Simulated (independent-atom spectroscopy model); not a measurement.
Calculated for a thin film: kinematic factor at the mean atomic weight, Rutherford cross section in the laboratory frame with L'Ecuyer screening, area = atoms × cross section. Energy loss, isotope splitting and nuclear resonances are left out, resolution is ideal, and atoms about as light as the ion give no peak. Conditions: 2.3 MeV ⁴He ions, scattering angle 150°.

**Question.** Which composition gives this spectrum?

```
energy (keV)  relative intensity
        1316                34.0
        1759               100.0
        1944                45.1
```

In this model the signal per atom, relative to the largest, is 0.108 for the peak at 1316, 0.443 for the peak at 1759, 1.00 for the peak at 1944.

A. Y₃Al₂Fe₄
B. YAl₇Fe₅
C. YAl₄Fe₈
D. YAl₉Fe₃

**Answer.** B. Assignments: 1316 Al, 1759 Fe, 1944 Y. Intensity over signal per atom gives Al 34.0/0.108 ≈ 320, Fe 100.0/0.443 ≈ 230, Y 45.1/1.00 ≈ 45, in the ratio 7 : 5 : 1.
